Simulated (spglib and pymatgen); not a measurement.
Film: Te2Ru, Pnnm (No. 58), a = 5.3309 Å, b = 6.4375 Å, c = 4.0414 Å, α = β = γ = 90.00°.

Substrate: Si, Fd-3m, origin choice 1 (No. 227), a = b = c = 5.4437 Å, α = β = γ = 90.00°; face (111).

Task: Find a small coincidence cell for low-index faces of Te2Ru on Si (111), and its misfit.

Result: Several could match; the one computed here: lattice matching after Zur and McGill, cells up to 250 Å², about 3 % in length and 1 % in angle, strain as put on the film; geometry alone, chemistry at the interface ignored.

| film face | film meshes | substrate meshes | area (Å²) | side 1 (Å) | side 2 (Å) | angle (°) | strain 1 (%) | strain 2 (%) |
|---|---|---|---|---|---|---|---|---|
| (100) | none | – | – | – | – | – | – | – |
| (010) | 11 | 18 | 231.0 | 6.67 | 34.64 | 90.0 | -0.3 | -2.2 |
| (001) | none | – | – | – | – | – | – | – |
| (110) | none | – | – | – | – | – | – | – |

Si: Coordinates from mp-149 of the Materials Project (computed, not measured).

Structure: Materials Project mp-267, relaxed with DFT. Analysis: spglib and pymatgen, 0.01 Å.
